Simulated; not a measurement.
### Question
Name crystals whose computed values (the unnamed program at the LDA level (PAW)) fall in these windows: B₀ by P(V) fit (GPa) 100 to 150; highest Γ mode, no LO–TO term (cm⁻¹) 150 to 210.

### Answer


```
crystal                     B₀ by P(V) fit (GPa)  highest Γ mode, no LO–TO term (cm⁻¹)
--------------------------  --------------------  ------------------------------------
ZnAg, L1₀ or tetragonal B2                   129                                   181
ZrCu, CsCl type                              141                                   164
ScCu, CsCl type                              108                                   198
AlAu, CsCl type                              135                                   159
ScAg, CsCl type                              102                                   173
```
Others may fit too. ZnAg's B₀ is rough: its relaxed cell is nearly cubic at the two smallest volumes of the fit and clearly tetragonal at the others, so the fit runs across a change of shape.

Standing as an ambient phase not checked: ZnAg, L1₀ or tetragonal B2; ZrCu, CsCl type; ScCu, CsCl type; AlAu, CsCl type; ScAg, CsCl type. Unstable at this level: AlAu, CsCl type. All cells were relaxed under the symmetry of their starts (and spin orders); stability against distortions was not tested throughout. Rows with no word on spin ran without spin polarisation. Spin–orbit coupling is left out wherever it is not named.

Potentials: the later of the program's two PAW sets.
